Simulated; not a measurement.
**Does relaxation matter for the field gradients of TiO2 with La replacing Ti?**

Start: a supercell of TiO2 (rutile type, P4_2/mnm) built from a computed structure from the Materials Project (it need not be an observed phase), with all atoms left at the host's positions.

Space group Pmmm (No. 47); a = 6.5052, b = 6.5052, c = 8.8776 Å.

```
site  Wyckoff  site symmetry       x       y       z
  La       1b            mmm  0.5000  0.0000  0.0000
 Ti2       2s            mm2  0.5000  0.0000  0.3333
 Ti4       1e            mmm  0.0000  0.5000  0.0000
 Ti5       2r            mm2  0.0000  0.5000  0.3333
 Ti7       2q            mm2  0.0000  0.0000  0.1667
 Ti8       1c            mmm  0.0000  0.0000  0.5000
Ti10       2t            mm2  0.5000  0.5000  0.1667
Ti11       1h            mmm  0.5000  0.5000  0.5000
 O13       4w            .m.  0.6957  0.0000  0.1667
 O14       2j            2mm  0.6957  0.0000  0.5000
 O16       4x            .m.  0.1957  0.5000  0.1667
 O17       2l            2mm  0.1957  0.5000  0.5000
 O19       2o            m2m  0.5000  0.6957  0.0000
 O20       4v            m..  0.5000  0.6957  0.3333
 O22       2m            m2m  0.0000  0.1957  0.0000
 O23       4u            m..  0.0000  0.1957  0.3333
```

One atom of each set is listed.

Method: Kohn–Sham DFT, PBE, plane waves and PAW, scalar-relativistic, 420 eV cutoff, Γ-centred 3×3×2 k-points, Fermi–Dirac smearing 0.01 eV, cell charge -1.

The largest force at the start is 8.5 eV/Å. Relaxing the ions at fixed cell moves them by 0.343 Å at most (atom 31, O) and 0.125 Å rms.

```tsv
site	moved (Å)	first shell before	first shell after	V_zz before (10²¹ V/m²)	η before
La	0.000	6 O at 1.95–1.98 Å	6 O at 2.13–2.28 Å	-3.27	0.72
Ti2	0.089	6 O at 1.95–1.98 Å	6 O at 1.88–1.99 Å	-3.23	0.87
Ti4	0.000	6 O at 1.95–1.98 Å	6 O at 1.94–2.00 Å	-1.77	0.13
Ti5	0.013	6 O at 1.95–1.98 Å	6 O at 1.94–1.96 Å	-1.79	0.04
Ti7	0.043	6 O at 1.95–1.98 Å	6 O at 1.87–1.98 Å	-2.42	0.60
Ti8	0.000	6 O at 1.95–1.98 Å	6 O at 1.94–1.95 Å	-1.79	0.47
Ti10	0.031	6 O at 1.95–1.98 Å	6 O at 1.88–1.99 Å	-3.12	0.65
Ti11	0.000	6 O at 1.95–1.98 Å	6 O at 1.93–1.97 Å	-2.45	0.29
O13	0.343	2 Ti at 1.95–1.98 Å, 1 La at 1.95 Å	2 Ti at 1.87–1.88 Å, 1 La at 2.28 Å	2.99	0.69
O14	0.027	3 Ti at 1.95–1.98 Å	3 Ti at 1.90–1.95 Å	2.05	0.87
O16	0.009	3 Ti at 1.95–1.98 Å	3 Ti at 1.94–1.99 Å	-2.43	0.93
O19	0.154	2 Ti at 1.95 Å, 1 La at 1.98 Å	2 Ti at 1.88 Å, 1 La at 2.13 Å	-1.97	0.04
O22	0.017	3 Ti at 1.95–1.98 Å	3 Ti at 1.97–2.00 Å	2.53	0.95
```

(1) How do the gradients change?

Answers

(1) 

```json
{"site": "La", "V_zz after": "20.4", "η after": "0.45", "change of V_zz": "–"}
{"site": "Ti2", "V_zz after": "6.04", "η after": "0.67", "change of V_zz": "–"}
{"site": "Ti4", "V_zz after": "-2.72", "η after": "0.77", "change of V_zz": "-0.95"}
{"site": "Ti5", "V_zz after": "1.74", "η after": "0.10", "change of V_zz": "–"}
{"site": "Ti7", "V_zz after": "-5.53", "η after": "0.71", "change of V_zz": "–"}
{"site": "Ti8", "V_zz after": "1.04", "η after": "0.67", "change of V_zz": "–"}
{"site": "Ti10", "V_zz after": "-5.10", "η after": "0.44", "change of V_zz": "-1.98"}
{"site": "Ti11", "V_zz after": "-2.35", "η after": "0.61", "change of V_zz": "+0.10"}
{"site": "O13", "V_zz after": "2.13", "η after": "0.32", "change of V_zz": "-0.86"}
{"site": "O14", "V_zz after": "2.77", "η after": "0.42", "change of V_zz": "+0.72"}
{"site": "O16", "V_zz after": "2.43", "η after": "0.85", "change of V_zz": "–"}
{"site": "O19", "V_zz after": "2.23", "η after": "0.95", "change of V_zz": "–"}
{"site": "O22", "V_zz after": "2.08", "η after": "0.50", "change of V_zz": "-0.45"}
```

The largest change of V_zz along a kept axis is on Ti10, from -3.12 to -5.10. The whole tensor moves most on La, by 19.96 along its most changed direction. In per cent, |V_zz| changes by -4 to +63 on Ti, -29 to +35 on O (all sites that start above 0.5, bar those whose gradient vanishes or changes sign or whose main axis turns by over 40°). Where |V_zz| stays above 0.1 and the axes keep their order, η moves most on Ti4, from 0.13 to 0.77. On O13, O14 V_xx and V_yy change places (or their axes turn by over 50°), so the two values of η hide a larger change. On La, Ti2, O16, Ti7, O19, Ti5, Ti8 the largest principal value lies along another axis in the second run, so the two V_zz can't be compared directly. The table leaves out 3 of the 16 sites, with |V_zz| up to 3.64; their tensors move by 0.82 at most along any direction. The statements above cover all sites. The host's own positions weren't relaxed first, so part of the change far from the defect can be the host's relaxation.

The defect repeats with the cell of 36 atoms, so it feels its images: sites between two images don't show the values beside a lone defect, and zeros or small values of η there can come from the images' arrangement. O and Ti carry a gradient in the pure host already, so the values there aren't the defect's effect alone. A uniform background compensates the cell's charge.
Before: Without spin–orbit coupling (the program notes it for La) the gradients can shift by some per cent, and by up to a factor of two, as the program warns. The cell keeps the host's lattice, where the PBE pressure is 18 GPa (in a charged cell this depends on the convention for the mean potential). The neighbours have not yet relaxed around the defect (largest force 8.5 eV/Å), so the values at and beside it are those of a strained start, not of the defect in a real crystal.
After: The relaxation keeps the site symmetry mmm of the start, so the impurity can't leave its site; a start off the site could end lower. Without spin–orbit coupling (the program notes it for La) the gradients can shift by some per cent, and by up to a factor of two, as the program warns. The cell keeps the host's lattice, where the PBE pressure is 15 GPa (in a charged cell this depends on the convention for the mean potential).

Timing: of two timed runs behind this (inputs of 36 atoms), the shorter took 44 s of wall time and the longer 2.6 min, on one thread of Intel Xeon 6975P-C (Granite Rapids). Launch command: `dft run input.yaml --threads 1 --pin off --max-ram 3072MiB --backend cpu --events-out ev --progress --plain --runs-dir out`. The machines were shared, and the program was a development build.
